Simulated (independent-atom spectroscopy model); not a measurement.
Simulated without chemical shifts from Dirac-Slater cross sections, dipole angular factors and TPP-2M paths; analyser transmission is flat. The TPP-2M gap parameter is set to 0, which shortens the paths if the solid is an insulator. Listed are full shells bound by more than 14 eV, with kinetic energy above 150 eV and area above 1 % of the strongest (a doublet is listed only if both partners pass the cuts on binding and kinetic energy, and then whole if its stronger partner passes 1 %); Auger lines and the 2s levels of N, O and F are left out, and shallow levels are bands in real solids. Conditions: photon energy 1486.7 eV, 90° between source and analyser; density 3.777 g/cm³.

Q: Every element of the compound shows at least one peak. Which elements are present, and in what ratio?

```
binding energy (eV)  relative intensity
               30.5                 1.8
               52.7                17.7
               63.5                 4.9
               91.3                 8.5
              685.4               100.0
              706.8                70.6
              719.9                36.0
              844.6                29.4
             1070.8                41.2
```

In this model the signal per atom, relative to the largest, is 0.584 for the peak at 1070.8, 1.00 for the peak at 706.8, 0.472 for the peak at 685.4.

A: NaFeF₃. Assignments: 30.5 Na 2p, 52.7 Fe 3p, 63.5 Na 2s, 91.3 Fe 3s, 685.4 F 1s, 706.8 Fe 2p3/2, 719.9 Fe 2p1/2, 844.6 Fe 2s, 1070.8 Na 1s. Intensity over signal per atom gives Na 41.2/0.584 ≈ 71, Fe 70.6/1.00 ≈ 71, F 100.0/0.472 ≈ 210, in the ratio 1 : 1 : 3.
